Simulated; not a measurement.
SrSnO3 (cubic perovskite, Pm-3m), a = 4.107 Å, b = 4.107 Å, c = 4.107 Å, α = 90.00°, β = 90.00°, γ = 90.00°.

Relaxed with PBE. PBE (plane waves, PAW) gives a gap of 1.02 eV.

Q: What gap does HSE06 give on the same cell (PAW)?

A: 2.67 eV, 1.65 eV more. The hybrid was solved on a coarser mesh and at special points; its gap is the smallest among all of these.

```csv
k,v1 PBE,c1 PBE,v1 HSE06,c1 HSE06
Γ,-0.81,1.02,-0.79,2.67
R,0.00,5.42,(withheld),(withheld)
M,-0.07,6.77,(withheld),(withheld)
X,-1.14,5.02,(withheld),(withheld)
```

Q: Top valence (v1) and lowest conduction level (c1) in eV from each method's valence maximum (which need not be a listed point): supply the withheld HSE06 values.

A: 
- R, v1 HSE06: 0.00
- R, c1 HSE06: 7.14
- X, v1 HSE06: -1.16
- X, c1 HSE06: 6.89
- M, v1 HSE06: -0.07
- M, c1 HSE06: 8.72

Cost on shared cores: the PBE run (SCF on a 7×7×7 mesh, then bands and DOS) around 25 core-seconds (rough), the HSE06 run (SCF on 4×4×4, then a few points) around 90 core-seconds (rough); the tasks are unlike.

The first step of the workflow began from a Materials Project structure, measured or hypothetical; the Crystallography Open Database files this formula in space group No. 221, but the cells were not matched. Its standing as an ambient phase is unchecked. The PBE relaxation kept the symmetry of its start. At this level the phase is dynamically unstable (imaginary phonons). Scalar-relativistic: spin–orbit coupling is off unless named, which matters more the heavier the elements.

Potentials: the later of the program's two PAW sets.
